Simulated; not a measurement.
# Two-dimensional PtSb2, first-principles data

PtSb2:
```
PtSb2
1.0
    6.72010     0.00000     0.00000
    0.00000     6.72010     0.00000
    0.00000     0.00000    26.00000
Pt Sb
2 4
Direct
  0.00000   0.00000   0.50000
  0.50000   0.50000   0.50000
  0.14328   0.64328   0.50000
  0.85672   0.35672   0.50000
  0.64328   0.85672   0.50000
  0.35672   0.14328   0.50000
```
The layer is periodic in x and y and isolated along z.

Method: plane-wave PAW PBE. Lattice and atoms are relaxed at this level; other levels are named.

### Structure

| Quantity | Result |
|---|---|
| In-plane lattice | a = 6.720 Å |
| Distance between the outermost nuclei | 0.00 Å |

### Electronic structure

| Quantity | Result |
|---|---|
| Electronic character | metallic |
| Work function | 4.99 eV |
| Gap with spin–orbit coupling | none |

### Phonons

| Item | Value |
|---|---|
| Highest zone-centre frequency | 215 cm⁻¹ |
| Dynamical stability at Γ | no clearly imaginary mode |

Space group P4/mbm (planar pentagonal (Cairo)-type). The layer was typed in or built on a layer type; whether it exists free-standing was not checked. It is flat by the symmetry kept. The cell was relaxed with PBE under the symmetry of its start. The run is not spin-polarised. As this level gives no gap, phonon frequencies hold no LO–TO term and depend on the k-mesh and smearing (Fermi–Dirac, 0.1 eV here). Spin–orbit coupling is left out wherever it is not named.

Potentials: the later of the program's two PAW sets.
